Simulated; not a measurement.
V₂O₃ (corundum)

```xyz
10
Lattice="2.4866 1.4357 4.6698 -2.4866 1.4357 4.6698 0.0000 -2.8713 4.6698" Properties=species:S:1:pos:R:3 pbc="T T T"
V      0.0000     0.0000    11.8719
V      0.0000     0.0000     9.1423
V      0.0000     0.0000     2.1376
V      0.0000     0.0000     4.8671
O     -0.9363    -1.4357     5.8373
O      1.7115    -0.0930     5.8373
O     -0.7752     1.5287     5.8373
O      0.9363     1.4357     8.1722
O     -1.7115     0.0930     8.1722
O      0.7752    -1.5287     8.1722
```

The slice is a (-1 1 0 4) plane (indices of the conventional cell) through the point (0.653, 0.653, 0.653) (fractional), spanned by u = [1 0 -1] and v = [1 -1 1] in vectors of this cell: u (4.97 Å) and v (7.40 Å, at 90° to u). It covers one period; positions are fractions (u, v).

Level of theory: r2SCAN (plane waves to 500 eV, PAW, scalar-relativistic). k mesh 11×11×11. Inside the PAW spheres the values are not all-electron values, and peaks at nuclei hang on which shells count as valence. At this level the bands of V2O3 touch or barely overlap. Relaxed V2O3 ends ferromagnetic. V2O3 is run spin-polarised and with no Hubbard U. V2O3 was relaxed with its symmetry unable to fall. The magnetic order is the one the run started from; other orders were not tried.

Problem. Predict the map of the spin density, up minus down on the slice.

Solution. 
```
|762000000000000000135|
|342000000000000000111|
|121000000000000000000|
|000000000000000000000|
|000000000000000000000|
|000000000000000000000|
|000000000000000000000|
|000000000000000000000|
|000000000111000000000|
|000000000012200000000|
|000000000013210000000|
|000000000011100000000|
|121000000000000000000|
|342000000000000000111|
|762000000000000000135|
|973100000000000000137|
|753100000000000000026|
|311100000000000000024|
|100000000000000000012|
|000000000000000000000|
|000000000000000000000|
|000000000000000000000|
|000000000000000000000|
|000000000000000000000|
|000000000011100000000|
|000000000221000000000|
|000000001231000000000|
|000000000111000000000|
|100000000000000000012|
|311100000000000000024|
|753100000000000000026|
|973100000000000000137|
```
Scale: ten equal steps from -0.06 (start of '0') to 2.64 (end of '9'), in the order '0123456789'. Values: spin density, up minus down in e/Å³. The map has 21 points along u (one character each, u = 0 at the left) and 32 along v (v = 0 in the bottom row).
